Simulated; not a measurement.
## Pressure against volume in DyMgF

It was reached by relaxing an invented guess, and it needn't be the stable form of this composition.

Theory: DFT PBE, scalar-relativistic, plane waves, PAW, and for the lanthanide a 4f-in-core norm-conserving potential. Plane waves to 630 eV, a 10×10×4 mesh through Γ for the 6-atom cell and 0.10 eV Gaussian smearing; no spin polarisation.

```cif
data_structure
_symmetry_space_group_name_H-M 'P4/nmm:1'
_symmetry_Int_Tables_number 129
_cell_length_a 3.4910
_cell_length_b 3.4910
_cell_length_c 10.3439
_cell_angle_alpha 90.000
_cell_angle_beta 90.000
_cell_angle_gamma 90.000
_cell_volume 126.06
loop_
_atom_site_label
_atom_site_type_symbol
_atom_site_symmetry_multiplicity
_atom_site_Wyckoff_symbol
_atom_site_fract_x
_atom_site_fract_y
_atom_site_fract_z
_atom_site_occupancy
Dy1 Dy 2 c 0.00000 0.50000 0.37781 1
Mg1 Mg 2 c 0.00000 0.50000 0.88418 1
F1 F 2 a 0.00000 0.00000 0.00000 1
```

The cell was set to several volumes, with shape and atoms relaxed at each where symmetry leaves them free. Pressure is positive in compression, and energies count from the lowest row. No row has a gap on its mesh.

```csv
row,V (Å³/atom),P (GPa),ΔE (meV/atom)
1,18.489,7.44,53.5
2,19.120,?,?
3,19.750,3.21,12.1
4,20.380,1.50,2.9
5,21.011,0.04,0.0
6,21.641,-1.24,2.5
7,22.271,-2.32,9.6
8,23.112,-3.53,25.1
```

Question: Find B = −V·ΔP/ΔV from rows 4 and 6 and from rows 1 and 3, and from the two its slope B′ and its value B0 at zero pressure.

Answer: Rows 4 and 6 give −(20.380 + 21.641)/2 × (-1.24 − (1.50))/(21.641 − 20.380) = 45.7 GPa at a mean pressure of 0.13 GPa. Rows 1 and 3 give −(18.489 + 19.750)/2 × (3.21 − (7.44))/(19.750 − 18.489) = 64.1 GPa at a mean pressure of 5.33 GPa. So B′ = (64.1 − 45.7)/(5.33 − (0.13)) = 3.54 and B0 = 45.7 − 3.54 × (0.13) = 45.2 GPa. A third-order Birch–Murnaghan fit to all the energies gives B0 = 45.4 GPa and B′ = 4.0.

Question: Estimate the pressure and energy of row 2.

Answer: From row 5, V0 = 21.011 × (1 + (0.04)/45.2) = 21.030 Å³/atom. Murnaghan's form P = (B0/B′)·[(V0/V)^B′ − 1] gives (45.2/3.54) × [(21.030/19.120)^3.54 − 1] = 5.12 GPa; the computed pressure is 5.18 GPa, so the estimate is off by -0.06 GPa. The work of compression from row 3, with the mean of the two pressures, gives ΔE = 12.1 + (5.12 + 3.21)/2 × (19.750 − 19.120)/160.2 × 1000 = 28.5 meV/atom (1 eV/Å³ = 160.2 GPa); the computed value is 28.6 meV/atom.

All volumes keep the k mesh of the relaxed cell. A later test with randomly moved atoms came back to the same energy, though modes that don't fit the test's cell weren't probed.

The lanthanide is trivalent by construction, without f bands, f moments or other valences.

Time and hardware: 9 of the runs behind this (inputs of 6 atoms; 1 unconverged or failed) lasted 2.5 to 3.7 min of wall time each (median 2.8 min), on one thread of AMD EPYC 7R43 (Zen 3). Of these: PBE fixed-volume relaxation (7 runs), 2.5 to 3.7 min each; PBE cell relaxation, 2.9 min. Launch command: `dft run input.yaml --threads 1 --pin off --max-ram 2816MiB --backend cpu --events-out ev --progress --plain --runs-dir out`. The times give a sense of scale, and aren't a controlled comparison. The hosts were shared, so the times are rough. The program was a development build.
